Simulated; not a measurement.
CoSn:
```cif
data_Co3Sn3
_chemical_formula_sum 'Co3 Sn3'
_space_group_name_H-M_alt 'P 1'
_space_group_IT_number 1
_cell_length_a 5.17216
_cell_length_b 5.17216
_cell_length_c 4.12542
_cell_angle_alpha 90.000
_cell_angle_beta 90.000
_cell_angle_gamma 120.000
loop_
_space_group_symop_operation_xyz
  'x, y, z'
loop_
_atom_site_label
_atom_site_type_symbol
_atom_site_fract_x
_atom_site_fract_y
_atom_site_fract_z
_atom_site_occupancy
Co1 Co 0.00000 0.50000 0.00000 1
Co2 Co 0.50000 0.00000 0.00000 1
Co3 Co 0.50000 0.50000 0.00000 1
Sn1 Sn 0.66667 0.33333 0.50000 1
Sn2 Sn 0.33333 0.66667 0.50000 1
Sn3 Sn 0.00000 0.00000 0.00000 1
```

Relaxed with LDA.

### Question
Decompose the optical modes at the zone centre into irreducible representations, and say which are infrared and Raman allowed.

### Answer
Point group 6/mmm: Γ_opt = 2A2u + B1g + B1u + B2u + 3E1u + E2g + E2u. Infrared: A2u, E1u. Raman: E2g.

### Question
Assign frequencies (DFPT, DFT-LDA with PAW potentials).

### Answer
B1u 90, E1u 109, A2u 109, E2g 174, E2u 179, B1g 192, E1u 193, E1u 254, B2u 276, A2u 282 cm⁻¹.

Subscripts of B labels follow the axes of the standard setting.

Space group P6/mmm. The cell was relaxed with LDA under the symmetry of its start; of distortions, only those at the zone centre were tested. No spin polarisation was allowed. As this level gives no gap, phonon frequencies hold no LO–TO term and depend on the k-mesh and smearing (Fermi–Dirac, 0.1 eV here). Spin–orbit coupling is left out wherever it is not named.

Potentials: the later of the program's two PAW sets.
